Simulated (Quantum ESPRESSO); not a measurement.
Field gradients of BaLiF$_{3}$ from PBE PAW (JTH datasets; density from pw.x of a modified build of Quantum ESPRESSO, gradients reconstructed from it by a script), 22.5 Ha, k-mesh 6×6×6 through Γ:

```yaml
crystal:
  lattice:
    - [3.98858, 0.00000, 0.00000]
    - [0.00000, 3.98858, 0.00000]
    - [0.00000, 0.00000, 3.98858]
  atoms:
    - { symbol: Ba, position: [0.00000, 0.00000, 0.00000] }
    - { symbol: Li, position: [0.50000, 0.50000, 0.50000] }
    - { symbol: F, position: [0.00000, 0.50000, 0.50000] }
    - { symbol: F, position: [0.50000, 0.00000, 0.50000] }
    - { symbol: F, position: [0.50000, 0.50000, 0.00000] }
```
The geometry is a computed Materials Project entry, not a measured one. It is BaLiF3 in Pm-3m; whether this form has been observed was not checked. Stability against distortions was not tested.

Vzz is the sum of three terms, each taken along its main axis: the smooth valence density, the ions (nucleus and frozen core) with the augmentation charges of all other spheres, and the all-electron minus smooth density in the atom's own sphere. The split hangs on the datasets.  Cores are frozen. Against all-electron runs on small test molecules, this scheme's |Vzz| missed by −6 to +4 % (−29 % in KF) on F.

```
site               smooth valence density  ions and other spheres  own sphere  Vzz (a.u.)
-----------------  ----------------------  ----------------------  ----------  ----------
F (atoms 3, 4, 5)                  -0.005                  -0.008         [?]         [?]
```

Problem. Complete the blanks.

Solution. 
- F (atoms 3, 4, 5), own sphere: -0.068
- F (atoms 3, 4, 5), Vzz (a.u.): -0.081
